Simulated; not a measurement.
# Data sheet: TeO2 (DFT)

TeO2:
```
TeO2
1.0
    4.43337     0.00000     0.00000
    0.00000     4.88285     0.00000
    0.00000     0.00000     8.78387
Te O
4 8
Direct
  0.38144   0.03217   0.60250
  0.11856   0.96783   0.10250
  0.88144   0.46783   0.39750
  0.61856   0.53217   0.89750
  0.77460   0.14286   0.53971
  0.72540   0.85714   0.03971
  0.27460   0.35714   0.46029
  0.22540   0.64286   0.96029
  0.17102   0.75354   0.27543
  0.32898   0.24646   0.77543
  0.67102   0.74646   0.72457
  0.82898   0.25354   0.22457
```

Space group P2_12_12_1 (No. 19); conventional cell a = 4.433 Å, b = 4.883 Å, c = 8.784 Å, α = 90.00°, β = 90.00°, γ = 90.00°.

Method: r²SCAN in a plane-wave PAW code. Geometry: relaxed at this level of theory. Other levels are named where they apply.

Cell and energy:

| Quantity | Result |
|---|---|
| Volume per atom | 15.85 Å³ |
| Density | 5.57 g/cm³ |
| Formation energy from the elements (no fitted shifts) | -1.03 eV/atom |

Electronic structure:

| Item | Value |
|---|---|
| Band gap | 3.49 eV (indirect) |
| Valence-band maximum | on the Γ–X line, 23 % of the way from Γ (k = -0.115, 0.000, 0.000 in fractions of the reciprocal vectors) |
| Conduction-band minimum | off the standard path, at k = (0.365, 0.312, 0.000) in fractions of the reciprocal vectors |
| Smallest direct gap on the standard path | 3.70 eV |
| Electron effective mass | 0.48, 0.78, 0.93 mₑ (principal values) |
| Hole effective mass | 2.8, 3.6, 5.2 mₑ (principal values) |
| Gap with spin–orbit coupling | 3.36 eV |

Mechanics:

| Property | Result |
|---|---|
| Bulk modulus (Birch–Murnaghan fit) | 26.9 GPa |
| Pressure derivative B′ | 7.1 |

The first step of the workflow began from a Materials Project structure, measured or hypothetical; the Crystallography Open Database files this formula in space group No. 19, but the cells were not matched. Whether it is the stable phase at ambient conditions was not checked. The r²SCAN relaxation kept the symmetry of its start; its stability against distortions is not shown here. The references are the lowest solids computed at this level, not always the standard phases (solids in place of the gases). Spin–orbit coupling is left out wherever it is not named.

Potentials: the later of the program's two PAW sets.
